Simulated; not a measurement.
Relaxed-ion elastic tensor of NiC (rock salt, Fm-3m) in GPa (Voigt order), the unnamed program at the r²SCAN level (PAW); density 7.11 g/cm³, 8.26 Å³ per atom.

```
     1    2    3     4     5     6
-  ---  ---  ---  ----  ----  ----
1  371  230  230   0.0   0.0   0.0
2  230  371  230   0.0   0.0   0.0
3  230  230  371   0.0   0.0   0.0
4  0.0  0.0  0.0  68.1   0.0   0.0
5  0.0  0.0  0.0   0.0  68.1   0.0
6  0.0  0.0  0.0   0.0   0.0  68.1
```

**Question.** Is the crystal mechanically stable?

**Answer.** Yes: the smallest eigenvalue of C is 68.1 GPa.

**Question.** Work out the Voigt, Reuss and Hill averages.

**Answer.** K_V = 277, K_R = 277, K_H = 277; G_V = 69.0, G_R = 69.0, G_H = 69.0 GPa.

**Question.** Give Young's modulus, Poisson's ratio, Pugh's ratio and the universal anisotropy index.

**Answer.** E = 9KG/(3K + G) = 191 GPa; ν = 0.38; K/G = 4.01 (ductile by the Pugh limit of 1.75); A_U = 5G_V/G_R + K_V/K_R − 6 = 0.00.

**Question.** Estimate the sound speeds and the Debye temperature.

**Answer.** v_l = √((K + 4G/3)/ρ) = 7200 m/s, v_t = √(G/ρ) = 3120 m/s, mean 3520 m/s; Θ = (h/k)(3n/4πV)^(1/3) v_m = 518 K.

**Question.** Give the Zener ratio and Young's modulus along [100], [110] and [111].

**Answer.** A = 2C44/(C11 − C12) = 0.97; 1/E = S11 − 2(S11 − S12 − S44/2)Γ with Γ = 0, 1/4, 1/3 gives 195, 190, 189 GPa.

**Question.** Solve the Christoffel equation for the three sound speeds along [100], [110], [111].

**Answer.** Eigenvalues of C_ijkl n_j n_l equal ρv². In km/s, slowest first: [100] 3.09, 3.09, 7.22; [110] 3.09, 3.15, 7.20; [111] 3.13, 3.13, 7.19.

The start of the workflow was typed in or built on a structure type; neither database checked (COD, Materials Project) lists it. Whether it is the stable phase at ambient conditions was not checked. The r²SCAN relaxation kept the symmetry of its start; its stability against distortions is not shown here. The workflow began spin-polarised and lost its moments. The cell computed holds one magnetic atom, so no antiferromagnetic order was within reach. Its formation energy is positive at this level, so the cell may be metastable or incomplete. As this level gives no gap, shear constants depend on the k-mesh and smearing (Fermi–Dirac, 0.1 eV here). On the denser mesh and wider smearing of the elastic run this cell carries a stress of 0.3 GPa.

Potentials: the earlier of the program's two PAW sets. The files were generated under PBE; for other functionals the program regenerates the frozen cores, and for LDA and PBEsol the local potential too.
